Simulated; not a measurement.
A run. Input:

Input:
```yaml
crystal:
  lattice:
    - [7.1470900813, 0.0, 0.0]
    - [0.0, 4.9788337429, 0.0]
    - [0.0, 0.0, 8.9169301952]
  atoms:
    - { symbol: Y, position: [0.1460098419, 0.25, 0.0834202884] }
    - { symbol: Y, position: [0.8539901581, 0.75, 0.9165797116] }
    - { symbol: Y, position: [0.3539901581, 0.75, 0.5834202884] }
    - { symbol: Y, position: [0.6460098419, 0.25, 0.4165797116] }
    - { symbol: Y, position: [0.4879674492, 0.75, 0.1734775983] }
    - { symbol: Y, position: [0.5120325508, 0.25, 0.8265224017] }
    - { symbol: Y, position: [0.0120325508, 0.25, 0.6734775983] }
    - { symbol: Y, position: [0.9879674492, 0.75, 0.3265224017] }
    - { symbol: Au, position: [0.7431801527, 0.25, 0.0966386671] }
    - { symbol: Au, position: [0.2568198473, 0.75, 0.9033613329] }
    - { symbol: Au, position: [0.7568198473, 0.75, 0.5966386671] }
    - { symbol: Au, position: [0.2431801527, 0.25, 0.4033613329] }
kpoints:
  mp_grid: { grid: [6, 8, 5] }
  band_path:
    path:
      - [[0.0, 0.0, 0.0], [0.5, 0.0, 0.0], [0.5, 0.5, 0.0], [0.0, 0.5, 0.0], [0.0, 0.0, 0.0], [0.0, 0.0, 0.5], [0.5, 0.0, 0.5], [0.5, 0.5, 0.5], [0.0, 0.5, 0.5], [0.0, 0.0, 0.5]]  # Γ-X-S-Y-Γ-Z-U-R-T-Z
      - [[0.5, 0.0, 0.0], [0.5, 0.0, 0.5]]  # X-U
      - [[0.0, 0.5, 0.0], [0.0, 0.5, 0.5]]  # Y-T
      - [[0.5, 0.5, 0.0], [0.5, 0.5, 0.5]]  # S-R
    npoints: 9
hamiltonian:
  xc: r2scan
  pseudopotentials: { kind: paw }
scf:
  n_extra_bands: 24
  convergence: { dr2_threshold: 0.0000000001 }
  occupations: { method: gaussian, width: 0.1 }
checkpoint: { write: metal.run }
output:
  forces: true
  stress: true
  eigenvalues: true
  cutoff_correction: 700 eV
  dos:
    e_range: [-15.0, 12.0]
    de: 0.05
    nscf_kmesh: { grid: [9, 13, 7] }
    projected: { site_lists: { cell: [Au, Y] } }
```

Output (shortened):

```
Pseudopotential: Y, paw, valence charge 11
Pseudopotential: Au, paw, valence charge 19
Functional definition: r2SCAN
Crystal: 12 atoms, lattice volume = 317.302 Å³
Basis set: ecut = 500 eV, 8049 PW (Γ), exchange–correlation on 216×160×288 points (64 copies of the dense FFT grid, shifted against one another)
Bands: 106, of which v1, the nominal top of the filled ones, is band 82 counted from 1 (81 counted from 0)
Symmetry: 8 space group operations
Space group: Pnma (ITA 62), of the structure as read, at distance tolerance 6.8e-5 Å
k-points: 60 of 240
SCF iter   1: F=—  HF=-83540.347611 eV  |F-HF|=—  |Δ(HF+E_count)|=         —  Δρ=9.76e-3  dr2=6.12e-1  dr2_τ=1.28e-1  ethr=1.77e-3  ⟨swp⟩=5.7  Hψ=21847  notcnv=0  defer=32
preconditioner: auto → Kerker (q_TF=auto, 2.444 Å⁻¹)
SCF iter   2: F=—  HF=-83540.541163 eV  |F-HF|=—  |Δ(HF+E_count)|=   1.94e-1  Δρ=4.73e-3  dr2=1.41e-1  dr2_τ=1.07e-2  ethr=3.73e-4  ⟨swp⟩=2.0  Hψ=9815  notcnv=0  defer=865
SCF iter   3: F=—  HF=-83540.529937 eV  |F-HF|=—  |Δ(HF+E_count)|=   1.12e-2  Δρ=2.14e-3  dr2=2.48e-2  dr2_τ=1.10e-3  ethr=8.57e-5  ⟨swp⟩=2.0  Hψ=7430  notcnv=0  defer=865
SCF iter   4: F=—  HF=-83540.529358 eV  |F-HF|=—  |Δ(HF+E_count)|=   5.79e-4  Δρ=4.82e-4  dr2=9.45e-4  dr2_τ=3.29e-5  ethr=1.51e-5  ⟨swp⟩=2.2  Hψ=8511  notcnv=0  defer=865
SCF iter   5: F=—  HF=-83540.529650 eV  |F-HF|=—  |Δ(HF+E_count)|=   2.92e-4  Δρ=1.27e-4  dr2=5.06e-5  dr2_τ=2.80e-6  ethr=5.76e-7  ⟨swp⟩=2.1  Hψ=8819  notcnv=0  defer=865
SCF iter   6: F=—  HF=-83540.529662 eV  |F-HF|=—  |Δ(HF+E_count)|=   1.16e-5  Δρ=3.62e-5  dr2=7.80e-6  dr2_τ=2.77e-7  ethr=3.09e-8  ⟨swp⟩=2.0  Hψ=7818  notcnv=0  defer=865
SCF iter   7: F=—  HF=-83540.529944 eV  |F-HF|=—  |Δ(HF+E_count)|=   2.82e-4  Δρ=9.29e-6  dr2=6.47e-7  dr2_τ=4.01e-8  ethr=4.76e-9  ⟨swp⟩=2.0  Hψ=8184  notcnv=0  defer=865
SCF iter   8: F=—  HF=-83540.529944 eV  |F-HF|=—  |Δ(HF+E_count)|=   1.00e-7  Δρ=3.21e-6  dr2=6.42e-8  dr2_τ=1.37e-9  ethr=3.94e-10  ⟨swp⟩=2.0  Hψ=7574  notcnv=0  defer=865
SCF iter  11: F=-83540.529944 eV  HF=-83540.529944 eV  |F-HF|=2.91e-11  |Δ(HF+E_count)|=  5.82e-11  Δρ=4.60e-8  dr2=1.22e-11  dr2_τ=6.57e-13  ethr=1.00e-12  ⟨swp⟩=10.4  Hψ=25526  notcnv=0
SCF 1 converged in 11 iterations: F = -83540.529944 eV  dr2 = 1.22e-11
NSCF: frozen V_eff on 112 k-points
NSCF: frozen V_eff on 140 k-points
SCF converged after 11 iterations
Free energy (F): -83540.529944 eV
Harris-Foulkes:  -83540.529944 eV  (|F-HF|=2.91e-11)
Internal energy: -83540.475665 eV  (E = F + TS)
E sigma→0 (E₀):  -83540.502804 eV
Entropy (-TS):   -0.054280 eV (-4.523 meV/atom)
Estimated correction to a cutoff of 700 eV: -0.019430 eV
Fermi energy:    12.380210 eV
--- Per-component energies (eV) ---
  E_band       = -2372.862029
  E_kinetic    = 4851.154718
  E_local      = -15177.028365  (includes V_loc(G=0)·N_el)
  E_nonlocal   = 678.785993
  E_hartree    = 5994.629680
  E_xc         = -2222.912976
  E_vxc        = -3016.679015  (∫ρ·V_xc dr)
  E_paw        = -61646.022953  (= ΣΔE_a)
  E_vpaw       = -1882.594789  (= ΣTr[D̂ρ^β])
  E_aug_tail   = 0.002859  (compensation charges beyond the density's cutoff)
  E_vtau       = 184.237100  (kinetic-family band-sum trace: ∫τ·v_τ [+ j·A + Jᵃ·Aᵃ] dr)
  E_ewald      = -16017.147698
  E_core_change = -1.936923  (= ΣΔE_core)
  E_smearing   = -0.054280  (= −TS)
  E_closure    = 0.000000  (closes the sum)
  Σ components = -83540.529944   (vs F -83540.529944, Δ=0.00e0)
  [band-id]    e_kinetic+e_local+e_nonlocal+2·e_hartree+e_vxc+e_vpaw+e_augmentation_tail+e_vtau = -2372.862139   (vs E_band -2372.862029, Δ=-1.10e-4)
--- Forces (eV/Å), atoms counted from 1 ---
  atom   1  Y      0.00625391     0.00000000     0.00796504
  atom   2  Y     -0.00625391     0.00000000    -0.00796504
  atom   3  Y     -0.00625391     0.00000000     0.00796504
  atom   4  Y      0.00625391     0.00000000    -0.00796504
  atom   5  Y     -0.00732886     0.00000000    -0.00070078
  atom   6  Y      0.00732886     0.00000000     0.00070078
  atom   7  Y      0.00732886     0.00000000    -0.00070078
  atom   8  Y     -0.00732886     0.00000000     0.00070078
  atom   9  Au    -0.00804188     0.00000000     0.00032401
  atom  10  Au     0.00804188     0.00000000    -0.00032401
  atom  11  Au     0.00804188     0.00000000     0.00032401
  atom  12  Au    -0.00804188     0.00000000    -0.00032401
  max |Σ_I F_I| component: 1.73e-18 eV/Å
--- Stress (GPa, compression-positive) ---
       -0.004794       0.000000       0.000000
        0.000000       0.006779       0.000000
        0.000000       0.000000       0.001508
  P = ⅓ Tr σ = 0.0012 GPa (0.012 kbar)
--- Band table (eV; the first three rows and the last of 60) ---
  k-point 0: bands = ["-96.1051", "-96.1051", "-96.1051", "-96.1051", "-46.8999", "-46.8997", "-46.8997", "-46.8996", "-46.8862", "-46.8861", "-46.8861", "-46.8860", "-46.8613", "-46.8613", "-46.8612", "-46.8612", "-32.1488", "-32.1386", "-32.1339", …
  k-point 1: bands = ["-96.1051", "-96.1051", "-96.1051", "-96.1051", "-46.8999", "-46.8998", "-46.8996", "-46.8996", "-46.8862", "-46.8861", "-46.8861", "-46.8860", "-46.8613", "-46.8613", "-46.8612", "-46.8612", "-32.1480", "-32.1401", "-32.1327", …
  k-point 2: bands = ["-96.1051", "-96.1051", "-96.1051", "-96.1051", "-46.8998", "-46.8998", "-46.8996", "-46.8996", "-46.8861", "-46.8861", "-46.8861", "-46.8861", "-46.8613", "-46.8613", "-46.8612", "-46.8612", "-32.1459", "-32.1430", "-32.1310", …
  k-point 59: bands = ["-96.1051", "-96.1051", "-96.1051", "-96.1051", "-46.8997", "-46.8997", "-46.8997", "-46.8997", "-46.8861", "-46.8861", "-46.8861", "-46.8861", "-46.8613", "-46.8613", "-46.8613", "-46.8613", "-32.1358", "-32.1358", "-32.1358", …
```

Cost: roughly 11 core-minutes on shared cores.

The first step of the workflow began from a Materials Project structure, measured or hypothetical; the Crystallography Open Database files this formula in space group No. 62, but the cells were not matched. Whether it is the stable phase at ambient conditions was not checked. Symmetry was held in the r²SCAN relaxation; its stability against distortions is not shown here. The run is not spin-polarised. Scalar-relativistic: spin–orbit coupling is off unless named, which matters more the heavier the elements.

Potentials: the later of the program's two PAW sets.

The program is a plane-wave DFT code.
